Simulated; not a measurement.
Co₂WSe₄:
```yaml
crystal:
  lattice:
    - [5.49428, 0.00000, 0.00000]
    - [0.00000, 5.49428, 0.00000]
    - [0.00000, 0.00000, 32.00000]
  atoms:
    - { symbol: W, position: [0.00000, 0.00000, 0.50000] }
    - { symbol: Co, position: [0.50000, 0.00000, 0.50000] }
    - { symbol: Co, position: [0.00000, 0.50000, 0.50000] }
    - { symbol: Se, position: [0.74611, 0.74611, 0.54222] }
    - { symbol: Se, position: [0.25389, 0.25389, 0.54222] }
    - { symbol: Se, position: [0.74611, 0.25389, 0.45778] }
    - { symbol: Se, position: [0.25389, 0.74611, 0.45778] }
```
The run is spin-polarised; directions of the spins, atom by atom: 0 ↑ ↓ 0 0 0 0.
Free-standing layer in the xy plane with vacuum along z and no interaction between images.

Relaxed with PBE.

**Question.** All from the unnamed program at the PBE level (PAW), unless another level is named. Give the electronic character.

**Answer.** metallic.

**Question.** Give the work function.

**Answer.** 4.64 eV.

Space group P-42m (Cu2WS4-type). The layer was typed in or built on a layer type; whether it exists free-standing was not checked. The cell was relaxed with PBE under the symmetry of its start, as lowered by the spin order; whether a distortion lowers the energy is not shown. The final state is antiferromagnetic, not a proven ground state. The program gave a warning on the electronic state, which may not be the lowest. No Hubbard U is applied. The compound may be a true metal, but semilocal functionals without U, or a wrong spin order, can also close a gap. Scalar-relativistic: spin–orbit coupling is off unless named, which matters more the heavier the elements.

Potentials: the later of the program's two PAW sets.
